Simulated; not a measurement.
## Formation energy of zincblende-structured RaSe

The computed numbers are results of r²SCAN, scalar-relativistic (no spin polarisation) in a plane-wave PAW code at 600 eV, 6×6×6 k-mesh, Gaussian smearing of 0.05 eV; PAW files: the program's generated set soft_2.

This is a trial structure: the heavier alkaline earths' oxides and chalcogenides take the rock-salt structure.

Symmetry: F-43m, No. 216, cubic system. The conventional cell has a = 7.519 Å, b = 7.519 Å, c = 7.519 Å, α = 90.00°, β = 90.00°, γ = 90.00°. Ra (site symmetry -43m) has 4 Se at 3.26 Å as nearest neighbours. Se (site symmetry -43m) is surrounded by 4 Ra at 3.26 Å. (Neighbours are counted to 15 % beyond the shortest distance.)

The elements were computed in their standard states with the same datasets, cutoff and functional (metals past bismuth relaxed, though not below 94.5 % of their measured volumes, the rest of the way estimated from pressure and bulk modulus). Absolute energies hang on the potentials; compare differences alone.

Energy of the relaxed cell (2 atoms, smearing extrapolated to zero): -20849.448 eV. Elements, in eV/atom: Ra -15367.428, Se -5478.127.

**Question.** What is the formation energy?

**Answer.** [-20849.448 − (1 × -15367.428 + 1 × -5478.127)] / 2 = -1.95 eV/atom, or -188 kJ per mole of atoms.

The value is for 0 K, without zero-point energy. Uncorrected semilocal values for oxides, chalcogenides and halides often miss by tenths of an eV an atom. A negative value shows stability against the elements alone, not against other compounds or structures.

Bader charges against formal ones: Ra +1.48 (+2), Se −1.48 (−2). The cations give up 74 % of the formal charge; Bader charges stay under formal ones because the anions' density reaches into the cations' basins.

Formal charges Ra²⁺, Se²⁻ balance and leave closed shells on every ion, so a band insulator is expected, and the gap is 2.33 eV.

Kohn–Sham gaps of semilocal functionals lie under measured ones, often by a third or more. No spin–orbit coupling, a notable omission for heavy elements.

Cost: 6 of the runs behind this (r2SCAN single point; inputs of 2 atoms) took 6.8 to 37 s of wall time each (median 7.2 s), on 2 threads of Arm Neoverse V2. Launch command: `dft run input.yaml --threads 2 --pin off --max-ram 3072MiB --backend cpu --events-out ev --progress --plain --runs-dir out`. The hosts were shared, and the program was a development build.
